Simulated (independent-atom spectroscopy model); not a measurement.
# X-ray reflectivity of CuO / TiO₂ / PbS / SiO₂

Calculated: specular X-ray reflectivity by Parratt recursion with Névot-Croce roughness and Henke factors; no beam divergence or background; θ is the grazing angle of incidence, not 2θ. Photon energy 10000 eV; layers from the top.

```csv
layer,density (g/cm³),thickness (nm),roughness of its top (nm)
CuO,5.73,2.55,0.85
TiO₂,4.13,38.5,0.66
PbS,7,33.8,0.18
SiO₂,2.2,substrate,0.92
```

(θ (°), log₁₀ R): (0.060, -0.02), (0.070, -0.02), (0.080, -0.02), (0.090, -0.03), (0.100, -0.03), (0.110, -0.03), (0.120, -0.04), (0.130, -0.04), (0.140, -0.05), (0.150, -0.05), (0.160, -0.06), (0.170, -0.06), (0.180, -0.07), (0.190, -0.08), (0.200, -0.09), (0.210, -0.10), (0.220, -0.13), (0.230, -0.19), (0.240, -0.62), (0.250, -0.41), (0.260, -0.48), (0.270, -2.68), (0.280, -0.79), (0.290, -0.86), (0.300, -0.93), (0.310, -1.43), (0.320, -1.98), (0.330, -1.26), (0.340, -1.41), (0.350, -1.45), (0.360, -1.33), (0.370, -1.65), (0.380, -2.90), (0.390, -1.78), (0.400, -1.58), (0.410, -1.82), (0.420, -1.92), (0.430, -1.75), (0.440, -1.89), (0.450, -2.70)

The reflectivity stays below one half from 0.24° on. Away from its ends the grid shows 6 minima deeper than 0.02 in log₁₀ R, and log₁₀ R is -2.7 at 0.45°.
